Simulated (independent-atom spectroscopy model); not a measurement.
Calculated thin-foil intensities (RBEB ionisation, xraylib yields and rates) for an ideal detector. Only a fixed set of main lines is modelled (Kα, Kβ; from Sc Lℓ, Lη, Lα, Lβ1-4,6,15, Lγ1-3; from Gd Mα and Mβ, which are rough), and Siegbahn partners within 80 eV are merged at their weighted mean. Lines under 0.5 % are left out. Conditions: 100 keV beam, spectrum up to 20 keV.

**Question.** Which composition gives this spectrum?

```tsv
energy (keV)	relative intensity
0.500	4.1
0.510	1.2
0.525	100.0
0.572	25.8
0.581	8.1
0.615	3.8
0.628	1.0
0.652	1.8
0.704	36.1
0.718	10.3
0.792	2.0
1.254	36.6
5.412	45.4
5.947	5.8
6.400	43.5
7.058	5.8
```

In this model the signal per atom, relative to the largest, is 1.00 for the peak at 5.412, 0.551 for the peak at 0.525, 0.959 for the peak at 6.400, 0.806 for the peak at 1.254.

A. MgCr₃Fe₂O₈
B. MgCr₄FeO₈
C. MgCrFeO₄
D. Mg₃Cr₈FeO₁₆

**Answer.** C. Assignments: 0.500 Cr Lℓ, 0.510 Cr Lη, 0.525 O Kα1,2, 0.572 Cr Lα1,2, 0.581 Cr Lβ1, 0.615 Fe Lℓ, 0.628 Fe Lη, 0.652 Cr Lβ3,4, 0.704 Fe Lα1,2, 0.718 Fe Lβ1, 0.792 Fe Lβ3,4, 1.254 Mg Kα1,2, 5.412 Cr Kα1,2, 5.947 Cr Kβ1,3, 6.400 Fe Kα1,2, 7.058 Fe Kβ1,3. Intensity over signal per atom gives Cr 45.4/1.00 ≈ 45, O 100.0/0.551 ≈ 180, Fe 43.5/0.959 ≈ 45, Mg 36.6/0.806 ≈ 45, in the ratio 1 : 4 : 1 : 1.
